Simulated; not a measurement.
Space group Pna2₁ (No. 33); a = 5.1179 Å, b = 8.7993 Å, c = 9.4161 Å, α = β = γ = 90.00°

```tsv
atom	site	symmetry	x	y	z
Ga	4a	1	0.1770	0.3477	0.2067
Ga	4a	1	0.1876	0.6619	0.0176
Ga	4a	1	0.1784	0.0322	0.0043
Ga	4a	1	0.1913	0.3497	0.7961
O	4a	1	0.0231	0.4886	0.6417
O	4a	1	0.1530	0.3415	0.4062
O	4a	1	0.0294	0.8242	0.1345
O	4a	1	0.0191	0.1675	0.1470
O	4a	1	0.1516	0.6712	0.3793
O	4a	1	0.1510	0.0018	0.4129
```

**Question.** Treat the ions as point charges Ga +3, O -2: what are the Madelung potentials and the lattice sum per formula unit?

**Answer.** Ewald energy -179.02 eV per Ga2O3 (-17273 kJ/mol). Potentials: Ga (4a at 0.177, 0.348, 0.207) -34.21 V, Ga (4a at 0.188, 0.662, 0.018) -34.13 V, Ga (4a at 0.178, 0.032, 0.004) -35.12 V, Ga (4a at 0.191, 0.350, 0.796) -35.22 V, O (4a at 0.023, 0.489, 0.642) 25.74 V, O (4a at 0.153, 0.341, 0.406) 25.95 V, O (4a at 0.029, 0.824, 0.134) 24.29 V, O (4a at 0.019, 0.168, 0.147) 25.43 V, O (4a at 0.152, 0.671, 0.379) 24.09 V, O (4a at 0.151, 0.002, 0.413) 24.52 V (zero of potential: the cell average). This is the point-charge term alone, without repulsion, polarisation or covalency.

Relaxed structure: PBE, not spin-polarised, no dispersion term. The cell is a decorated prototype, which may or may not be a known phase. By spglib and pymatgen, symprec 0.01 Å.
